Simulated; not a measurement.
Simulated powder pattern, Cu Kα, λ = 1.54184 Å (kinematic, ideal powder, no thermal factors, no anomalous dispersion; the 30 strongest lines at most, above 1 %, up to 2θ = 90°):

```tsv
2θ (°)	d (Å)	I/Imax (%)
44.27	2.046	100
51.58	1.772	47
75.95	1.253	26
```

The pattern belongs to a structure relaxed with PBE in a plane-wave PAW code.

### Question
Which compound is it?
A. Al2Pt, fluorite or antifluorite type
B. AlFe, CsCl type
C. FeNi3, Cu3Au type
D. CsSnBr3, cubic perovskite

### Answer
C, FeNi3, Cu3Au type

### Question
Give the lattice parameters.

### Answer
a = 3.544 Å.

Space group Pm-3m (Cu3Au type). The cell was relaxed with PBE under the symmetry of its start. Spin order of the final state: ferromagnetic, chosen from 5 collinear starts compared on coarse meshes (ties went to the first, and starts can fall back to one state), not a proven ground state. Textbook magnetic order: ferromagnetic.

Potentials: the later of the program's two PAW sets.
